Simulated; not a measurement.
## GaBAs2 and its competing phases

Level of theory: DFT PBE, scalar-relativistic, plane waves, PAW. All cells share a 420 eV cutoff and Γ-centred k meshes spaced at most about 0.3 Å⁻¹ (2π included). No spin polarisation.

The zero of energy is the elements' standard structures at the same level; no fitted shifts are applied.

Temperature and zero-point effects are left out. The reference form of As is held partly by dispersion forces, which this level lacks.

The competitors are the elements and 4 reference phases of this chemical system (from databases or known types: B6As, BAs, Ga3As, GaAs), relaxed at the same level; other known phases may be missing.

The candidate was reached from: Ga and B ordered on wurtzite sites.

```
Ga B As
1.0
     3.70556    0.00000    0.00000
    -1.85278    3.20911    0.00000
     0.00000    0.00000    6.23931
Ga B As
1 1 2
Direct
  0.00000 0.00000 0.50370
  0.66667 0.33333 0.00452
  0.66667 0.33333 0.34046
  0.00000 0.00000 0.89932
```

Question: Is it stable, and against what?

Answer: Not stable. Its formation energy is 0.050 eV/atom. The lowest competing mixture at this composition is this:

```csv
phase,space group,source,share of atoms,ΔE_f (eV/atom)
As,-,element,0.2083,-0.0005
B6As,R-3m (No. 166),Materials Project,0.2917,-0.174
GaAs,F-43m (No. 216),COD,0.5000,-0.352
```

The lowest database cell of As (-0.0005) lies slightly below the reference, hence the non-zero entry.

The mixture lies at -0.227 eV/atom, and the candidate lies 0.28 eV/atom above it. The candidate matches no cell in the subsets of the Crystallography Open Database and the Materials Project at hand. A phase this far over the hull is unlikely to be made.
